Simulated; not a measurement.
Input:

NbO2:
```
CELL_PARAMETERS angstrom
      1.53349     0.88536     5.36780
     -1.53349     0.88536     5.36780
      0.00000    -1.77072     5.36780
ATOMIC_POSITIONS crystal
  Nb 0.00000 0.00000 0.00000
  O  0.26557 0.26557 0.26557
  O  0.73443 0.73443 0.73443
```

This is the PBE-relaxed structure.

**Question.** All from PBE (plane waves, PAW), unless another level is named. Estimate the electronic character.

**Answer.** metallic (no gap).

**Question.** Predict the density of states at the Fermi level.

**Answer.** 1.3 states/eV per atom (mean over ±0.08 eV).

**Question.** And the formation energy from the elements (no fitted shifts)?

**Answer.** -2.24 eV/atom.

Space group R-3m. A made-up cell: these elements were put on the sites of a structure type; neither database checked (COD, Materials Project) lists it. COD files the formula under space group No. 88, so this cell is another polymorph or a model. Its standing as an ambient phase is unchecked. The PBE relaxation kept the symmetry of its start; its stability against distortions is not shown here. No spin polarisation was allowed. A crystal of weakly bound layers computed without a dispersion correction: the cell and the soft elastic constants depend strongly on that. With an odd number of electrons in the cell and no spin polarisation, the count alone makes it a metal. The references are the lowest solids computed at this level, not always the standard phases (solids in place of the gases). Scalar-relativistic: spin–orbit coupling is off unless named, which matters more the heavier the elements.

Potentials: the later of the program's two PAW sets.
